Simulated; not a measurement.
# LaTl3: stiffness from a series of strains

```yaml
crystal:
  lattice:
    - [4.79900, 0.00000, 0.00000]
    - [0.00000, 4.79900, 0.00000]
    - [0.00000, 0.00000, 4.79900]
  atoms:
    - { symbol: La, position: [0.00000, 0.00000, 0.00000] }
    - { symbol: Tl, position: [0.00000, 0.50000, 0.50000] }
    - { symbol: Tl, position: [0.50000, 0.00000, 0.50000] }
    - { symbol: Tl, position: [0.50000, 0.50000, 0.00000] }
```

Atoms are numbered in the order listed.

The cell is COD entry 1538104, as deposited and not checked against the literature; nothing was relaxed.

Spin–orbit coupling is left out, though it moves levels of the heavy atoms by tenths of an eV or more.

The calculation used an electronic-structure code, DFT, PBEsol, all-electron LAPW, scalar-relativistic.

Sampling and basis: a Γ-centred 8×8×8 k mesh, Fermi–Dirac smearing of 0.05 eV, basis error target 1 meV/atom, no spin polarisation.

The strain is applied along the Cartesian axes of the cell as listed (the other components stay zero). Fractional coordinates are held (clamped ions).

σ is the change of stress from the unstrained cell, whose pressure is -0.15 GPa (positive in compression); in σ tension is positive, so slopes are stress–strain coefficients at that pressure. In a metal the k mesh adds noise.

Only quantities that a quadratic follows smoothly over the whole series are listed; rougher ones are left out.

| εzz | σzz (GPa) | σxx (GPa) |
| --- | --- | --- |
| -0.0200 | -1.69 | -0.88 |
| 0.0000 | 0.00 | 0.00 |
| 0.0100 | 0.74 | 0.40 |
| 0.0200 | 1.44 | 0.76 |

(1) Fit the series and read off the stiffness at zero strain.

(2) One run, at εzz = -0.0100, is withheld. Predict its row.

Answers

(1) Least-squares fits y = p0 + p1 x + p2 x² to the rows give σzz (GPa): p1 = 78.2, p2 = -300; σxx (GPa): p1 = 41, p2 = -150. So C11 = 78 GPa and C12 = 41 GPa, which gives B = (C11 + 2 C12)/3 = 53 GPa.

(2) The fits give -0.82, -0.42; the run gave -0.81, -0.43.

Timing: 5 timed runs behind this (inputs of 4 atoms) needed 2.3 to 3.1 min of wall time each (median 2.7 min), on one thread of Arm Neoverse V1 or Arm Neoverse V2. Launch command: `dft run input.yaml --threads 1 --pin off --max-ram 4096MiB --backend cpu --events-out ev --progress --plain --runs-dir out`. The hosts were shared with other jobs. The program was a development build.
